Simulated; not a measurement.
A run. Input:

Input:
```yaml
crystal:
  lattice:
    - [0.0, 3.2221605198, 3.2221605198]
    - [3.2221605198, 0.0, 3.2221605198]
    - [3.2221605198, 3.2221605198, 0.0]
  atoms:
    - { symbol: Li, position: [0.25, 0.25, 0.25] }
    - { symbol: Li, position: [0.75, 0.75, 0.75] }
    - { symbol: Te, position: [0.0, 0.0, 0.0] }
kpoints:
  mp_grid: { grid: [8, 8, 8] }
hamiltonian:
  xc: pbesol
  pseudopotentials: { kind: paw }
scf:
  occupations: { method: fixed }
phonons:
  method: dfpt
  response_accuracy: low
  eigenvectors: true
  rigid_motions: translations
  dielectric: true
```

Output (shortened):

```
Pseudopotential: Li, paw, valence charge 3
Pseudopotential: Te, paw, valence charge 16
Functional definition: PBEsol
Crystal: 3 atoms, lattice volume = 66.907 Å³
Basis set: ecut = 420 eV, 1291 PW (Γ), exchange–correlation on 64×64×64 points (8 copies of the dense FFT grid, shifted against one another)
Bands: 15, of which v1, the nominal top of the filled ones, is band 11 counted from 1 (10 counted from 0)
Symmetry: 48 space group operations
k-points: 95 of 512 (irreducible under 4 space group operations, time reversal used)
SCF iter   1: F=—  HF=-7310.594873 eV  |F-HF|=—  |Δ(HF+E_count)|=         —  Δρ=2.05e-3  dr2=2.49e-3  ethr=1.77e-3  ⟨swp⟩=5.0  Hψ=6862  notcnv=0  defer=125
preconditioner: auto → none
SCF iter   2: F=—  HF=-7310.592629 eV  |F-HF|=—  |Δ(HF+E_count)|=   2.24e-3  Δρ=8.85e-4  dr2=4.03e-4  ethr=1.13e-5  ⟨swp⟩=2.1  Hψ=3443  notcnv=0  defer=180
SCF iter   3: F=—  HF=-7310.592543 eV  |F-HF|=—  |Δ(HF+E_count)|=   8.60e-5  Δρ=1.67e-4  dr2=2.18e-5  ethr=1.83e-6  ⟨swp⟩=2.0  Hψ=2670  notcnv=0  defer=180
SCF iter   4: F=—  HF=-7310.592575 eV  |F-HF|=—  |Δ(HF+E_count)|=   3.20e-5  Δρ=2.27e-4  dr2=7.09e-5  ethr=9.90e-8  ⟨swp⟩=2.6  Hψ=2529  notcnv=0  defer=180
SCF iter   5: F=—  HF=-7310.592538 eV  |F-HF|=—  |Δ(HF+E_count)|=   3.76e-5  Δρ=3.49e-5  dr2=1.58e-6  ethr=9.90e-8  ⟨swp⟩=2.0  Hψ=2280  notcnv=0  defer=171
SCF iter   6: F=—  HF=-7310.592539 eV  |F-HF|=—  |Δ(HF+E_count)|=   6.95e-7  Δρ=7.06e-6  dr2=7.20e-8  ethr=7.16e-9  ⟨swp⟩=2.0  Hψ=2280  notcnv=0  defer=24
SCF iter   7: F=—  HF=-7310.592539 eV  |F-HF|=—  |Δ(HF+E_count)|=   3.75e-8  Δρ=4.28e-7  dr2=1.43e-10  ethr=3.27e-10  ⟨swp⟩=2.0  Hψ=2280  notcnv=0  defer=23
SCF iter   8: F=-7310.592539 eV  HF=-7310.592539 eV  |F-HF|=3.64e-12  |Δ(HF+E_count)|=  1.09e-10  Δρ=4.39e-8  dr2=1.72e-12  ethr=1.00e-12  ⟨swp⟩=8.8  Hψ=8019  notcnv=0
SCF 1 converged in 8 iterations: F = -7310.592539 eV  dr2 = 1.72e-12
DFPT response loops at Γ: preconditioner auto → none (the input reference at scf.mixing.eps_inf says where Resta's filter doesn't serve); β = 0.50 …
── the response to a field inside a basis, on 8×8×8 k-points: an SCF that follows is theirs, and a resumed run solves both again ──
Crystal: 3 atoms, lattice volume = 66.907 Å³
Bands: 12, of which v1, the nominal top of the filled ones, is band 11 counted from 1 (10 counted from 0)
k-points: 60 of 512 (irreducible under 12 space group operations)
SCF iter   1: F=—  HF=-7310.590822 eV  |F-HF|=—  |Δ(HF+E_count)|=         —  Δρ=6.73e-5  dr2=5.82e-7  ethr=1.00e-1
preconditioner: auto → none
SCF iter   2: F=—  HF=-7310.590823 eV  |F-HF|=—  |Δ(HF+E_count)|=   3.88e-7  Δρ=3.26e-5  dr2=1.74e-7  ethr=2.64e-9
SCF iter   3: F=-7310.590823 eV  HF=-7310.590823 eV  |F-HF|=9.30e-9  |Δ(HF+E_count)|=   2.57e-7  Δρ=6.29e-6  dr2=2.33e-8  ethr=7.89e-10
SCF 1 converged in 3 iterations: F = -7310.590823 eV  dr2 = 2.33e-8
DFPT response loops at Γ: mixed as the last ones told, above
SCF converged after 8 iterations
Free energy (F): -7310.592539 eV
Harris-Foulkes:  -7310.592539 eV  (|F-HF|=3.64e-12)
Internal energy: -7310.592539 eV  (E = F + TS)
E sigma→0 (E₀):  -7310.592539 eV
Fermi energy:    3.947349 eV
--- Per-component energies (eV) ---
  E_band       = -471.041356
  E_kinetic    = 225.610869
  E_local      = -1805.824605  (includes V_loc(G=0)·N_el)
  E_nonlocal   = -373.418676
  E_hartree    = 1010.287994
  E_xc         = -145.304334
  E_vxc        = -132.714023  (∫ρ·V_xc dr)
  E_paw        = -4624.851729  (= ΣΔE_a)
  E_vpaw       = -405.270784  (= ΣTr[D̂ρ^β])
  E_aug_tail   = -0.000196  (compensation charges beyond the density's cutoff)
  E_ewald      = -1597.466676
  E_core_change = 0.374815  (= ΣΔE_core)
  E_smearing   =  0.000000  (= −TS)
  E_closure    =  0.000000  (closes the sum)
  Σ components = -7310.592539   (vs F -7310.592539, Δ=0.00e0)
  [band-id]    e_kinetic+e_local+e_nonlocal+2·e_hartree+e_vxc+e_vpaw+e_augmentation_tail = -471.041428   (vs E_band -471.041356, Δ=-7.20e-5)
--- Band table (eV; the first three rows and the last of 95) ---
  k-point 0: bands = ["-40.7434", "-40.7322", "-31.1258", "-31.1258", "-31.1258", "-31.1150", "-31.1150", "-6.1738", "3.9473", "3.9473", "3.9473", "7.0879", "8.3534", "8.3534", "8.3534"]
  k-point 1: bands = ["-40.7430", "-40.7326", "-31.1257", "-31.1257", "-31.1257", "-31.1150", "-31.1150", "-6.1162", "3.2419", "3.8414", "3.8414", "7.5083", "8.5762", "8.5762", "8.8119"]
  k-point 2: bands = ["-40.7417", "-40.7338", "-31.1255", "-31.1255", "-31.1254", "-31.1150", "-31.1150", "-5.9675", "2.0914", "3.6206", "3.6206", "7.8552", "8.8690", "8.8690", "9.9517"]
  k-point 94: bands = ["-40.7377", "-40.7377", "-31.1251", "-31.1251", "-31.1248", "-31.1151", "-31.1147", "-5.5794", "1.8708", "1.8708", "2.1022", "8.4167", "9.3600", "10.3605", "10.3605"]
--- Phonons (Γ-DFPT): 2 representative perturbations + reference, on 95 of 512 k-points (Σ response iterations 6) ---
  ASR residual: 7.423e-5 → 0.000e0 eV/Å²; symmetrization residual: 3.330e-5 eV/Å²
  ASR residual per site (eV/Å²): 2.75e-5 2.75e-5 7.42e-5
  Γ frequencies (cm⁻¹): 0.00 0.00 0.00 259.08 259.08 259.08 305.31 305.31 305.31
  ε∞ (high-frequency dielectric tensor):
        5.069361     0.000000     0.000000
        0.000000     5.069361     0.000000
        0.000000     0.000000     5.069361
  ε⁰ (static dielectric tensor: ions relaxed, cell fixed):
        8.331177     0.000000     0.000000
        0.000000     8.331177     0.000000
        0.000000     0.000000     8.331177
  ε⁰ − ε∞ (ionic part):
        3.261816     0.000000     0.000000
        0.000000     3.261816     0.000000
        0.000000     0.000000     3.261816
  softest optical mode at Γ: 259.08 cm⁻¹; the repairs (sum rule, projections) moved no ω² at Γ by more than (3.58 cm⁻¹)²
  Born effective charges Z* (e; rows j = field, columns β = displacement):
    site 0:
         0.96523    0.00000    0.00000
         0.00000    0.96523    0.00000
         0.00000    0.00000    0.96523
    site 1:
         0.96523    0.00000    0.00000
         0.00000    0.96523    0.00000
         0.00000    0.00000    0.96523
    site 2:
        -1.93046    0.00000    0.00000
         0.00000   -1.93046    0.00000
         0.00000    0.00000   -1.93046
  Z* charge neutrality: 2.281e-4 e pre-enforcement
  solved inside a basis spanned on kpoints, on 8×8×8 k-points, its susceptibility summed on 12×12×12: ε∞ is read to err by 1.3e-2, Z* by 1.7e-2 e (field_mesh …
  optical modes at Γ without the LO–TO term, one row a degenerate level:
      ω (cm⁻¹)  modes    IR ((D/Å)²/amu)
        259.08      3            20.6043
        305.31      3             0.0000
  optical modes at Γ + LO–TO along q̂ = [1.0000, 0.0000, 0.0000]:
      ω (cm⁻¹)  modes    IR ((D/Å)²/amu)
        259.08      2            13.7362
        305.31      3             0.0000
        332.13      1             6.8681
  optical modes at Γ + LO–TO along q̂ = [0.0000, 1.0000, 0.0000]:
      ω (cm⁻¹)  modes    IR ((D/Å)²/amu)
        259.08      2            13.7362
        305.31      3             0.0000
        332.13      1             6.8681
  optical modes at Γ + LO–TO along q̂ = [0.0000, 0.0000, 1.0000]:
      ω (cm⁻¹)  modes    IR ((D/Å)²/amu)
        259.08      2            13.7362
        305.31      3             0.0000
        332.13      1             6.8681
```

Cost: roughly 40 core-seconds on shared cores.

Space group Fm-3m (anti-fluorite). The cell was relaxed with PBEsol under the symmetry of its start; of distortions, only those at the zone centre were tested. Spin–orbit coupling is left out wherever it is not named.

Potentials: the later of the program's two PAW sets.

The program is a plane-wave DFT code.
